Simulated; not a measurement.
Input file for the program:

Input:
```yaml
crystal:
  lattice:
    - [2.2090650396, 1.2754042953, 10.752433]
    - [-2.2090650396, 1.2754042953, 10.752433]
    - [0.0, -2.5508085905, 10.752433]
  atoms:
    - { symbol: Bi, position: [0.60317, 0.60317, 0.60317] }
    - { symbol: Bi, position: [0.39683, 0.39683, 0.39683] }
    - { symbol: Te, position: [0.783193, 0.783193, 0.783193] }
    - { symbol: Te, position: [0.216807, 0.216807, 0.216807] }
    - { symbol: Te, position: [0.0, 0.0, 0.0] }
kpoints:
  mp_grid: { grid: [7, 7, 7] }
hamiltonian:
  xc: r2scan
  pseudopotentials: { kind: paw }
scf:
  occupations: { method: gaussian, width: 0.01 }
relax:
  f_tol: 0.01
  max_steps: 60
  cell: { stress_tol: 0.004 }
output: { eigenvalues: true }
```

Output (shortened):

```
basis.fft_grid_basis auto: the FFT boxes are laid along the combinations [[1, 0, -1], [0, 1, -1], [0, 0, 1]] of the cell's own vectors, 4.418, 4.418 and 11.051 …
Pseudopotential: Bi, paw, valence charge 15
Pseudopotential: Te, paw, valence charge 16
Functional definition: r2SCAN
Crystal: 5 atoms, lattice volume = 181.767 Å³
Basis set: ecut = 500 eV, 4569 PW (Γ), FFT grids on a1−a3, a2−a3, a3, exchange–correlation on 144×144×324 points (64 copies of the dense FFT grid, shifted against one another)
Bands: 47, of which v1, the nominal top of the filled ones, is band 39 counted from 1 (38 counted from 0)
Symmetry: 12 space group operations
Space group: R-3m (ITA 166), of the structure as read, at distance tolerance 5.7e-5 Å
k-points: 44 of 343
SCF 1 converged in 7 iterations: F = -45807.935967 eV  dr2 = 3.46e-8
relax step   1: F+E_penalty+E_count = -45807.93596707 eV  Δ(F+E_penalty+E_count) = +0.000e0 eV  max|allowed force component| = 2.900e-2 eV/Å  Δτ_max = 0.0000 Å  P = -0.006 GPa  Ω = 181.767 Å³  (7 SCF iters, dr2 threshold 1.00e-7 eV, accepted)
Crystal: 5 atoms, lattice volume = 181.960 Å³
SCF 2 converged in 6 iterations: F = -45807.935955 eV  dr2 = 4.72e-8
relax step   2: F+E_penalty+E_count = -45807.93595477 eV  Δ(F+E_penalty+E_count) = +1.230e-5 eV  max|allowed force component| = 2.765e-2 eV/Å  Δτ_max = 0.0047 Å  P = +0.011 GPa  Ω = 181.960 Å³  energy of the carried Pulay correction = -2.298e-5 eV  (6 SCF …
Crystal: 5 atoms, lattice volume = 181.885 Å³
Basis set: ecut = 500 eV, 4581 PW (Γ), FFT grids on a1−a3, a2−a3, a3, exchange–correlation on 144×144×324 points (64 copies of the dense FFT grid, shifted against one another)
SCF 3 converged in 6 iterations: F = -45807.936057 eV  dr2 = 3.95e-9
relax step   3: F+E_penalty+E_count = -45807.93605722 eV  Δ(F+E_penalty+E_count) = -1.024e-4 eV  max|allowed force component| = 2.027e-4 eV/Å  Δτ_max = 0.0024 Å  P = +0.001 GPa  Ω = 181.885 Å³  energy of the carried Pulay correction = -1.398e-5 eV  (6 SCF …
Crystal: 5 atoms, lattice volume = 181.914 Å³
SCF 4 converged in 7 iterations: F = -45807.936055 eV  dr2 = 7.14e-12
relax step   4: F+E_penalty+E_count = -45807.93605472 eV  Δ(F+E_penalty+E_count) = +2.494e-6 eV  max|allowed force component| = 1.697e-4 eV/Å  Δτ_max = 0.0007 Å  P = +0.000 GPa  Ω = 181.914 Å³  energy of the carried Pulay correction = -1.747e-5 eV  (7 SCF …
Crystal: 5 atoms, lattice volume = 181.933 Å³
SCF 5 converged in 8 iterations: F = -45807.936053 eV  dr2 = 2.98e-13
relax step   5: F+E_penalty+E_count = -45807.93605289 eV  Δ(F+E_penalty+E_count) = +1.836e-6 eV  max|allowed force component| = 1.280e-4 eV/Å  Δτ_max = 0.0004 Å  P =  0.000 GPa  Ω = 181.933 Å³  energy of the carried Pulay correction = -1.974e-5 eV  (8 SCF iters, accepted)
Crystal: 5 atoms, lattice volume = 181.933 Å³
SCF 6 converged in 7 iterations: F = -45807.936072 eV  dr2 = 6.83e-14
relax step   6: F+E_penalty+E_count = -45807.93607152 eV  Δ(F+E_penalty+E_count) = -1.863e-5 eV  max|allowed force component| = 1.273e-4 eV/Å  Δτ_max = 0.0000 Å  P = +0.000 GPa  Ω = 181.933 Å³  stress off target by 4.56e-4 GPa  SCF on the basis re-selected at …
SCF converged after 7 iterations
Stability not checked: this state was not tested for a lower state beside it, because too few of the mixer's solves of this state at the end of the SCF gave a …
Free energy (F): -45807.936072 eV
Harris-Foulkes:  -45807.936072 eV  (|F-HF|=0.00e0)
Internal energy: -45807.936072 eV  (E = F + TS)
E sigma→0 (E₀):  -45807.936072 eV
Fermi energy:    8.249853 eV
--- Per-component energies (eV) ---
  E_band       = -1124.926414
  E_kinetic    = 1139.391171
  E_local      = -7523.213077  (includes V_loc(G=0)·N_el)
  E_nonlocal   = 194.455157
  E_hartree    = 3717.751342
  E_xc         = -627.076317
  E_vxc        = -647.321078  (∫ρ·V_xc dr)
  E_paw        = -35436.135560  (= ΣΔE_a)
  E_vpaw       = -1765.712423  (= ΣTr[D̂ρ^β])
  E_aug_tail   = -0.000679  (compensation charges beyond the density's cutoff)
  E_vtau       = 41.971832  (kinetic-family band-sum trace: ∫τ·v_τ [+ j·A + Jᵃ·Aᵃ] dr)
  E_ewald      = -7275.713769
  E_core_change = 2.605661  (= ΣΔE_core)
  E_smearing   =  0.000000  (= −TS)
  E_closure    = 0.000000  (closes the sum)
  Σ components = -45807.936072   (vs F -45807.936072, Δ=0.00e0)
--- Forces (eV/Å), atoms counted from 1 ---
  atom   1  Bi     0.00000000     0.00000000    -0.00002775
  atom   2  Bi     0.00000000     0.00000000     0.00002775
  atom   3  Te     0.00000000     0.00000000    -0.00012735
  atom   4  Te     0.00000000     0.00000000     0.00012735
  atom   5  Te     0.00000000     0.00000000     0.00000000
  max |Σ_I F_I| component: 0.0 eV/Å
--- Stress (GPa, compression-positive) ---
        0.000238       0.000000       0.000000
        0.000000       0.000238       0.000000
        0.000000       0.000000      -0.000456
  P = ⅓ Tr σ = 0.0000 GPa (0.000 kbar)
--- Band table (eV; the first three rows and the last of 44) ---
  k-point 0: bands = ["-29.3143", "-29.3143", "-29.3139", "-29.3139", "-29.2990", "-29.2990", "-29.2982", "-29.2982", "-29.2910", "-29.2909", "-29.1441", "-29.1385", "-29.1385", "-29.1056", "-29.1056", "-15.9318", "-15.9318", "-15.9300", "-15.9300", …
  k-point 1: bands = ["-29.3142", "-29.3141", "-29.3139", "-29.3137", "-29.2991", "-29.2991", "-29.2983", "-29.2982", "-29.2909", "-29.2908", "-29.1440", "-29.1385", "-29.1385", "-29.1056", "-29.1054", "-15.9337", "-15.9318", "-15.9300", "-15.9282", …
  k-point 2: bands = ["-29.3142", "-29.3139", "-29.3136", "-29.3132", "-29.2992", "-29.2992", "-29.2985", "-29.2981", "-29.2906", "-29.2905", "-29.1437", "-29.1387", "-29.1385", "-29.1056", "-29.1049", "-15.9386", "-15.9363", "-15.9273", "-15.9252", …
  k-point 43: bands = ["-29.3142", "-29.3141", "-29.3139", "-29.3137", "-29.2991", "-29.2991", "-29.2983", "-29.2982", "-29.2909", "-29.2908", "-29.1440", "-29.1385", "-29.1385", "-29.1056", "-29.1054", "-15.9337", "-15.9318", "-15.9300", "-15.9282", …
--- Relaxed structure (5 steps of the walk, 5 accepted, 1 SCFs on fresh bases) ---
  F+E_penalty+E_count = -45807.93607152 eV   max|allowed force component| = 1.273e-4 eV/Å   (the final SCF, on the basis selected at the relaxed cell)
  cell:  # Å, volume = 181.9331 Å³
    - [2.2090430195723036, 1.2753915820182151, 10.762489867188041]
    - [-2.2090430195723036, 1.2753915820182151, 10.762489867188041]
    - [0.0, -2.5507831639863827, 10.762489867193972]
  atoms:
    - { symbol: Bi, position: [0.6031175759950461, 0.6031175759950461, 0.6031175759950459] }
    - { symbol: Bi, position: [0.396882424004954, 0.396882424004954, 0.396882424004954] }
    - { symbol: Te, position: [0.7830953290184917, 0.7830953290184917, 0.7830953290184917] }
    - { symbol: Te, position: [0.21690467098150834, 0.21690467098150834, 0.2169046709815083] }
    - { symbol: Te, position: [0.0, 0.0, 0.0] }
```

Cost: very roughly 90 core-seconds on shared cores.

The r²SCAN relaxation kept the symmetry of its start. A crystal of weakly bound layers computed without a dispersion correction: the cell and the soft elastic constants depend strongly on that. Scalar-relativistic: spin–orbit coupling is off unless named, which matters more the heavier the elements.

Potentials: the later of the program's two PAW sets.

The program is a plane-wave DFT code.
